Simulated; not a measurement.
Input and command of a calculation (plane waves; scalar-relativistic PAW potentials unless the input names others):

```yaml
crystal:
  lattice:
    - [-2.3277810421, 2.3277810421, 5.7138039706]
    - [2.3277810421, -2.3277810421, 5.7138039706]
    - [2.3277810421, 2.3277810421, -5.7138039706]
  atoms:
    - { symbol: Sn, position: [0.0, 0.0, 0.0] }
    - { symbol: Bi, position: [0.5, 0.5, 0.0] }
    - { symbol: Bi, position: [0.25, 0.75, 0.5] }
    - { symbol: Bi, position: [0.75, 0.25, 0.5] }
basis:
  ecutwfc: 500
kpoints:
  mp_grid: { grid: [14, 14, 14] }
hamiltonian:
  xc: r2scan
scf:
  occupations: { method: gaussian, width: 0.1 }
  mixing: { algorithm: broyden, beta: 1.5, ndim: 1, preconditioner: none }
  max_iter: 75
output:
  forces: true
  eigenvalues: true
  stress: true
```

```bash
dft run input.yaml --threads 1 --pin off --max-ram 3072MiB --backend cpu --events-out ev --progress --plain --runs-dir out
```

**Question.** What will the program do with this input?

**Answer.** The program refuses it, because of mixing far too strong (scf.mixing: not typed → {"algorithm": "broyden", "beta": 1.5, "ndim": 1, "preconditioner": "none"}). Without that key it is accepted.

Abridged log:
```
Error: invalid value for `scf.mixing.beta`: must be finite and in (0, 1]; got 1.5
```